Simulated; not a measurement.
Ta2GeB2:
```cif
data_B2GeTa2
_chemical_formula_sum 'Ta2 Ge1 B2'
_space_group_name_H-M_alt 'P-6m2'
_space_group_IT_number 187
_space_group_name_Hall 'P -6 2'
_cell_length_a 3.17392
_cell_length_b 3.17392
_cell_length_c 6.99366
_cell_angle_alpha 90.000
_cell_angle_beta 90.000
_cell_angle_gamma 120.000
loop_
_atom_site_label
_atom_site_type_symbol
_atom_site_symmetry_multiplicity
_atom_site_Wyckoff_symbol
_atom_site_fract_x
_atom_site_fract_y
_atom_site_fract_z
_atom_site_occupancy
Ta1 Ta 2 h 0.33333 0.66667 0.27847 1
Ge1 Ge 1 a 0.00000 0.00000 0.00000 1
B1 B 1 b 0.00000 0.00000 0.50000 1
B2 B 1 f 0.66667 0.33333 0.50000 1
```

Relaxed with r²SCAN.

### Question
Which orbitals make up the states near the Fermi level in r²SCAN in a plane-wave PAW code?

### Answer
Within 0.5 eV of the Fermi level: Ta 5d 68 %, Ge 4p 20 %, B 2p 8 %. Projections are on Löwdin-orthogonalised atomic valence shells; empty p or d shells of many metals are not among them.

### Question
Tabulate the density of states.

### Answer
States/eV per cell of 5 atoms, in 0.25 eV bins, energy from the Fermi level.

| E (eV) | total | Ta 5d | B 2p | Ge 4p |
|---|---|---|---|---|
| -7.85 | 0.73 | 0.15 | 0.36 | 0.03 |
| -7.60 | 0.88 | 0.18 | 0.45 | 0.04 |
| -7.35 | 1.15 | 0.25 | 0.59 | 0.05 |
| -7.10 | 0.95 | 0.22 | 0.51 | 0.04 |
| -6.85 | 0.92 | 0.21 | 0.51 | 0.04 |
| -6.60 | 1.18 | 0.27 | 0.66 | 0.05 |
| -6.35 | 1.59 | 0.39 | 0.88 | 0.08 |
| -6.10 | 1.51 | 0.44 | 0.75 | 0.14 |
| -5.85 | 1.80 | 0.57 | 0.84 | 0.20 |
| -5.60 | 2.62 | 0.82 | 1.29 | 0.25 |
| -5.35 | 1.64 | 0.52 | 0.75 | 0.21 |
| -5.10 | 1.33 | 0.42 | 0.57 | 0.22 |
| -4.85 | 1.34 | 0.41 | 0.47 | 0.35 |
| -4.60 | 1.36 | 0.44 | 0.39 | 0.43 |
| -4.35 | 2.43 | 0.89 | 0.76 | 0.61 |
| -4.10 | 4.94 | 1.90 | 1.91 | 0.84 |
| -3.85 | 4.34 | 2.00 | 0.85 | 1.21 |
| -3.60 | 2.12 | 1.19 | 0.31 | 0.49 |
| -3.35 | 2.38 | 1.43 | 0.30 | 0.52 |
| -3.10 | 1.96 | 1.20 | 0.22 | 0.43 |
| -2.85 | 2.14 | 1.29 | 0.26 | 0.48 |
| -2.60 | 3.61 | 2.13 | 0.41 | 0.81 |
| -2.35 | 2.66 | 1.71 | 0.25 | 0.51 |
| -2.10 | 1.56 | 1.07 | 0.16 | 0.24 |
| -1.85 | 1.20 | 0.86 | 0.12 | 0.16 |
| -1.60 | 1.19 | 0.89 | 0.09 | 0.14 |
| -1.35 | 0.99 | 0.73 | 0.08 | 0.13 |
| -1.10 | 1.05 | 0.78 | 0.10 | 0.14 |
| -0.85 | 1.53 | 1.13 | 0.16 | 0.19 |
| -0.60 | 2.01 | 1.42 | 0.18 | 0.35 |
| -0.35 | 2.07 | 1.40 | 0.15 | 0.45 |
| -0.10 | 1.69 | 1.14 | 0.12 | 0.38 |
| 0.15 | 1.36 | 0.94 | 0.11 | 0.26 |
| 0.40 | 1.20 | 0.84 | 0.11 | 0.19 |
| 0.65 | 1.16 | 0.87 | 0.11 | 0.12 |
| 0.90 | 1.33 | 1.01 | 0.12 | 0.11 |
| 1.15 | 1.60 | 1.24 | 0.13 | 0.11 |
| 1.40 | 2.28 | 1.74 | 0.17 | 0.15 |
| 1.65 | 2.42 | 1.87 | 0.16 | 0.16 |
| 1.90 | 2.07 | 1.60 | 0.12 | 0.17 |
| 2.15 | 1.96 | 1.43 | 0.13 | 0.18 |
| 2.40 | 2.21 | 1.52 | 0.18 | 0.22 |
| 2.65 | 2.77 | 1.83 | 0.25 | 0.27 |
| 2.90 | 3.25 | 2.21 | 0.32 | 0.28 |
| 3.15 | 2.46 | 1.59 | 0.33 | 0.22 |
| 3.40 | 2.17 | 1.44 | 0.30 | 0.17 |
| 3.65 | 2.44 | 1.61 | 0.36 | 0.20 |
| 3.90 | 3.13 | 2.11 | 0.41 | 0.26 |
| 4.15 | 3.20 | 2.13 | 0.42 | 0.27 |
| 4.40 | 3.50 | 2.20 | 0.47 | 0.27 |
| 4.65 | 3.71 | 2.09 | 0.51 | 0.29 |

The start of the workflow was typed in or built on a structure type; neither database checked (COD, Materials Project) lists it. Whether it is the stable phase at ambient conditions was not checked. Symmetry was held in the r²SCAN relaxation; its stability against distortions is not shown here. The run is not spin-polarised. Scalar-relativistic: spin–orbit coupling is off unless named, which matters more the heavier the elements.

Potentials: the earlier of the program's two PAW sets. The files were generated under PBE; for other functionals the program regenerates the frozen cores, and for LDA and PBEsol the local potential too.
